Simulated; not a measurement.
YB:
```
CELL_PARAMETERS angstrom
      3.29322     0.00000     0.00000
     -1.64661     2.85201     0.00000
      0.00000     0.00000    34.00000
ATOMIC_POSITIONS crystal
  B  0.33333 0.66667 0.50000
  B  0.66667 0.33333 0.50000
  Y  0.00000 0.00000 0.55546
  Y  0.00000 0.00000 0.44454
```
The layer is periodic in x and y and isolated along z.

In-plane strain on the r²SCAN+D4-relaxed layer, atoms relaxed; the unnamed program at the r²SCAN+D4 level (PAW). Strained cells keep their symmetry and size, so buckling under compression is not allowed; words on stability below refer to the unstrained layer.

| strain x / y (%) | ΔE (meV/atom) | tension xx (N/m) | tension yy (N/m) | thickness (Å) | work function (eV) |
|---|---|---|---|---|---|
| -4 / -4 | 47.8 | -8.84 | -8.84 | 3.81 | 3.91 |
| -2 / -2 | 11.5 | -4.08 | -4.08 | 3.79 | 3.84 |
| -1 / 0 | 1.3 | -1.77 | -0.16 | 3.78 | 3.79 |
| 0 / 0 | 0.0 | 0.00 | 0.00 | 3.77 | 3.78 |
| 1 / 0 | 1.2 | 1.66 | 0.17 | 3.76 | 3.77 |
| 2 / 2 | 10.6 | 3.49 | 3.49 | 3.74 | 3.76 |
| 4 / 4 | 40.9 | 6.42 | 6.42 | 3.71 | 3.79 |

Space group P6/mmm (hexagonal MBene M2B2-type). The layer was typed in or built on a layer type; whether it exists free-standing was not checked. The r²SCAN+D4 relaxation kept the symmetry of its start; its stability against distortions is not shown here. The run is not spin-polarised.

Potentials: the later of the program's two PAW sets.
